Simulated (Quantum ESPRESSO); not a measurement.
**Quadrupole interaction in Sr2TaGaO6**

```
CELL_PARAMETERS angstrom
     -2.78585     2.78585     3.97087
      2.78585    -2.78585     3.97087
      2.78585     2.78585    -3.97087
ATOMIC_POSITIONS crystal
  Sr 0.75000 0.25000 0.50000
  Sr 0.25000 0.75000 0.50000
  Ta 0.50000 0.50000 0.00000
  Ga 0.00000 0.00000 0.00000
  O  0.77787 0.72212 0.49999
  O  0.22213 0.27788 0.50001
  O  0.72212 0.22213 0.94425
  O  0.27788 0.77787 0.05575
  O  0.25022 0.25022 0.00000
  O  0.74978 0.74978 0.00000
```
Geometry: a computed entry of the Materials Project; it was not checked against measured cells. It is Sr2TaGaO6 in I4/m; whether this form has been observed was not checked. Stability against distortions was not tested. The run has no spin polarisation.

Principal values are ordered |Vxx| ≤ |Vyy| ≤ |Vzz|, η = (Vxx − Vyy)/Vzz, and C_Q = eQVzz/h is given by its size. Cores are frozen. Against all-electron runs on small test molecules, this scheme's |Vzz| missed by −8 % on Ga, −2 to +6 % on O. Sr, Ta had no test against all-electron runs. Spin–orbit coupling is left out, a limit on Ta. Static lattice: thermal averaging is not included.

Quadrupole moments taken as inputs (sizes, barn, from the tables of PySCF and pymatgen): ⁸⁷Sr 0.305, ¹⁸¹Ta 3.17, ⁶⁹Ga 0.171, ¹⁷O 0.0256.

What do the calculations give at each independent site (field gradients by PBE PAW (JTH datasets; density from pw.x of a modified build of Quantum ESPRESSO, gradients reconstructed from it by a script), 22.5 Ha, k-mesh 6×6×6 through Γ)?


```csv
site,site symmetry,Vzz (10²¹ V/m²),η_Q,∣C_Q∣ (MHz)
"Sr (atoms 1, 2)",-4,-2.08,0.00,15.3 (⁸⁷Sr)
Ta (atom 3),4/m,0.91,0.00,69.4 (¹⁸¹Ta)
Ga (atom 4),4/m,0.32,0.00,1.30 (⁶⁹Ga)
"O1 (atoms 5, 6, 7, 8)",m,3.65,0.07,2.26 (¹⁷O)
"O2 (atoms 9, 10)",4,3.45,0.00,2.13 (¹⁷O)
```
